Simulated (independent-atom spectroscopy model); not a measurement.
**KSiBiS₄: ion backscattering**

Material: KSiBiS₄, density 3.693 g/cm³ (from a DFT-relaxed cell). Calculated for a thin film: kinematic factor at the mean atomic weight, Rutherford cross section in the laboratory frame with L'Ecuyer screening, area = atoms × cross section. Energy loss, isotope splitting and nuclear resonances are left out, resolution is ideal, and atoms about as light as the ion give no peak.

Input settings:

```yaml
task: "rbs"
elements: ["K", "Si", "Bi", "S"]
counts: [1, 1, 1, 4]
density: 3.693   # g/cm^3
ion: "H"
ion_energy: 0.1   # MeV
scattering_angle: 120   # deg
```

Conditions: 0.1 MeV ¹H ions, scattering angle 120°.

```
energy (keV)  assignment  relative intensity  kinematic factor  cross section (b/sr)
        89.8          Si                 3.4            0.8979                  44.3
        91.0           S                17.7            0.9100                  57.7
        92.6           K                 6.2            0.9256                  81.0
        98.6          Bi               100.0            0.9856                  1300
```
